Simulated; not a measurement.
Input:

Input:
```yaml
crystal:
  lattice:
    - [0.0, 2.978015595, 2.978015595]
    - [2.978015595, 0.0, 2.978015595]
    - [2.978015595, 2.978015595, 0.0]
  atoms:
    - { symbol: Al, position: [0.25, 0.25, 0.25] }
    - { symbol: Al, position: [0.75, 0.75, 0.75] }
    - { symbol: Au, position: [0.0, 0.0, 0.0] }
kpoints:
  mp_grid: { grid: [12, 12, 12] }
  band_path:
    path:
      - [[0.0, 0.0, 0.0], [0.5, 0.0, 0.5], [0.625, 0.25, 0.625]]  # Γ-X-U
      - [[0.375, 0.375, 0.75], [0.0, 0.0, 0.0], [0.5, 0.5, 0.5], [0.5, 0.25, 0.75], [0.5, 0.0, 0.5]]  # K-Γ-L-W-X
    npoints: 18
basis: { xc_grid: 2 }
hamiltonian:
  xc: lda
  pseudopotentials: { kind: paw }
scf:
  n_extra_bands: 8
  convergence: { dr2_threshold: 0.0000000001 }
  occupations: { method: gaussian, width: 0.1 }
checkpoint: { write: metal.run }
output:
  forces: true
  stress: true
  eigenvalues: true
  cutoff_correction: 700 eV
  dos:
    e_range: [-15.0, 12.0]
    de: 0.05
    nscf_kmesh: { grid: [18, 18, 18] }
    projected: { site_lists: { cell: [Al, Au] } }
```

Output (shortened):

```
Pseudopotential: Al, paw, valence charge 3
Pseudopotential: Au, paw, valence charge 19
Functional definition: SPW92
Crystal: 3 atoms, lattice volume = 52.822 Å³
Basis set: ecut = 420 eV, 1037 PW (Γ), exchange–correlation on 60×60×60 points (8 copies of the dense FFT grid, shifted against one another)
Bands: 21, of which v1, the nominal top of the filled ones, is band 13 counted from 1 (12 counted from 0)
Symmetry: 48 space group operations
Space group: Fm-3m (ITA 225), of the structure as read, at distance tolerance 3.8e-5 Å
k-points: 72 of 1728
SCF iter   1: F=—  HF=-13892.209324 eV  |F-HF|=—  |Δ(HF+E_count)|=         —  Δρ=4.40e-3  dr2=6.05e-3  ethr=1.77e-3  ⟨swp⟩=6.0  Hψ=7828  notcnv=0  defer=17
preconditioner: auto → Kerker (q_TF=auto, 2.408 Å⁻¹)
SCF iter   2: F=—  HF=-13892.209189 eV  |F-HF|=—  |Δ(HF+E_count)|=   1.35e-4  Δρ=2.53e-3  dr2=2.09e-3  ethr=2.42e-5  ⟨swp⟩=1.7  Hψ=2357  notcnv=0  defer=31
SCF iter   3: F=—  HF=-13892.209064 eV  |F-HF|=—  |Δ(HF+E_count)|=   1.25e-4  Δρ=7.30e-4  dr2=2.73e-4  ethr=8.35e-6  ⟨swp⟩=1.0  Hψ=1324  notcnv=0  defer=31
SCF iter   4: F=—  HF=-13892.209002 eV  |F-HF|=—  |Δ(HF+E_count)|=   6.18e-5  Δρ=1.84e-4  dr2=7.57e-6  ethr=1.09e-6  ⟨swp⟩=2.3  Hψ=2224  notcnv=0  defer=31
SCF iter   5: F=—  HF=-13892.208996 eV  |F-HF|=—  |Δ(HF+E_count)|=   6.34e-6  Δρ=2.18e-5  dr2=4.25e-7  ethr=3.03e-8  ⟨swp⟩=2.2  Hψ=2212  notcnv=0  defer=31
SCF iter   6: F=—  HF=-13892.208999 eV  |F-HF|=—  |Δ(HF+E_count)|=   2.96e-6  Δρ=6.87e-6  dr2=5.42e-8  ethr=1.70e-9  ⟨swp⟩=1.8  Hψ=1744  notcnv=0  defer=31
SCF iter   7: F=—  HF=-13892.208999 eV  |F-HF|=—  |Δ(HF+E_count)|=  1.51e-10  Δρ=2.30e-6  dr2=4.08e-9  ethr=2.17e-10  ⟨swp⟩=2.3  Hψ=1810  notcnv=0  defer=31
SCF iter   8: F=-13892.208999 eV  HF=-13892.208999 eV  |F-HF|=4.00e-11  |Δ(HF+E_count)|=  9.04e-10  Δρ=3.28e-7  dr2=5.66e-11  ethr=1.00e-12  ⟨swp⟩=7.3  Hψ=7802  notcnv=0
SCF 1 converged in 8 iterations: F = -13892.208999 eV  dr2 = 5.66e-11
NSCF: frozen V_eff on 110 k-points
NSCF: frozen V_eff on 195 k-points
SCF converged after 8 iterations
Free energy (F): -13892.208999 eV
Harris-Foulkes:  -13892.208999 eV  (|F-HF|=4.00e-11)
Internal energy: -13892.204200 eV  (E = F + TS)
E sigma→0 (E₀):  -13892.206600 eV
Entropy (-TS):   -0.004799 eV (-1.600 meV/atom)
Estimated correction to a cutoff of 700 eV: -0.002659 eV
Fermi energy:    11.348383 eV
--- Per-component energies (eV) ---
  E_band       = -375.195471
  E_kinetic    = 652.303388
  E_local      = -2947.048134  (includes V_loc(G=0)·N_el)
  E_nonlocal   = 96.830819
  E_hartree    = 1265.573795
  E_xc         = -308.140663
  E_vxc        = -337.276766  (∫ρ·V_xc dr)
  E_paw        = -10307.086520  (= ΣΔE_a)
  E_vpaw       = -371.154110  (= ΣTr[D̂ρ^β])
  E_aug_tail   = 0.001302  (compensation charges beyond the density's cutoff)
  E_ewald      = -2345.272337
  E_core_change = 0.634151  (= ΣΔE_core)
  E_smearing   = -0.004799  (= −TS)
  E_closure    = 0.000000  (closes the sum)
  Σ components = -13892.208999   (vs F -13892.208999, Δ=0.00e0)
  [band-id]    e_kinetic+e_local+e_nonlocal+2·e_hartree+e_vxc+e_vpaw+e_augmentation_tail = -375.195910   (vs E_band -375.195471, Δ=-4.39e-4)
--- Forces (eV/Å), atoms counted from 1 ---
  atom   1  Al     0.00000000     0.00000000     0.00000000
  atom   2  Al     0.00000000     0.00000000     0.00000000
  atom   3  Au     0.00000000     0.00000000     0.00000000
  max |Σ_I F_I| component: 3.47e-17 eV/Å
--- Stress (GPa, compression-positive) ---
       -0.000120       0.000000       0.000000
        0.000000      -0.000120       0.000000
        0.000000       0.000000      -0.000120
  P = ⅓ Tr σ = -0.0001 GPa (-0.001 kbar)
--- Band table (eV; the first three rows and the last of 72) ---
  k-point 0: bands = ["-96.0549", "-47.3358", "-47.3358", "-47.3358", "0.6216", "4.6140", "4.6140", "4.6140", "5.6028", "5.6028", "13.6074", "14.2775", "14.2775", "14.2775", "15.3667", "15.3667", "15.3667", "17.1075", "17.1075", "17.1075", "18.0076"]
  k-point 1: bands = ["-96.0549", "-47.3359", "-47.3358", "-47.3358", "0.7144", "4.5832", "4.6379", "4.6379", "5.5974", "5.5974", "12.7973", "13.7865", "13.9115", "13.9115", "15.7677", "15.7677", "16.3081", "16.8669", "16.8669", "16.9141", "18.7008"]
  k-point 2: bands = ["-96.0549", "-47.3361", "-47.3359", "-47.3359", "0.9875", "4.5057", "4.7001", "4.7001", "5.5897", "5.5897", "11.0038", "13.2999", "13.2999", "13.9482", "16.0963", "16.0963", "16.4409", "16.8542", "16.8542", "17.0978", "20.5458"]
  k-point 71: bands = ["-96.0549", "-47.3366", "-47.3366", "-47.3362", "4.1757", "4.1757", "4.8970", "4.9715", "5.4461", "6.0475", "7.2676", "7.2676", "9.1292", "15.5395", "15.5395", "16.6020", "16.6448", "20.6399", "22.5700", "22.5700", "22.6981"]
```

Cost: roughly 14 core-seconds on shared cores.

The LDA relaxation kept the symmetry of its start; of distortions, only those at the zone centre were tested. Scalar-relativistic: spin–orbit coupling is off unless named, which matters more the heavier the elements.

Potentials: the later of the program's two PAW sets.

The program is a plane-wave DFT code.
